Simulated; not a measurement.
A starting guess for Si:

```yaml
crystal:
  lattice:
    - [2.53238, 0.00000, 0.00000]
    - [0.00000, 2.53238, 0.00000]
    - [0.00000, 0.00000, 2.53238]
  atoms:
    - { symbol: Si, position: [0.00000, 0.00000, 0.00000] }
```

Problem. What pressure does the unnamed program at the PBE level (PAW) find here?

Solution. 0.7 GPa.

Problem. Cell and atoms are relaxed under the start's symmetry. What changes?

Solution. The volume grows by 0.7 % and the energy changes by 0 meV/atom; space group Pm-3m. Structure at the end of this first relaxation, on a coarse k-mesh:
```yaml
crystal:
  lattice:
    - [2.53851, 0.00000, 0.00000]
    - [0.00000, 2.53851, 0.00000]
    - [0.00000, 0.00000, 2.53851]
  atoms:
    - { symbol: Si, position: [0.00000, 0.00000, 0.00000] }
```

A made-up cell: these elements were put on the sites of a structure type; neither database checked (COD, Materials Project) lists it. It is not the phase usual at ambient conditions (space group No. 227). The PBE relaxation kept the symmetry of its start; whether a distortion lowers the energy is not shown.

Potentials: the later of the program's two PAW sets.
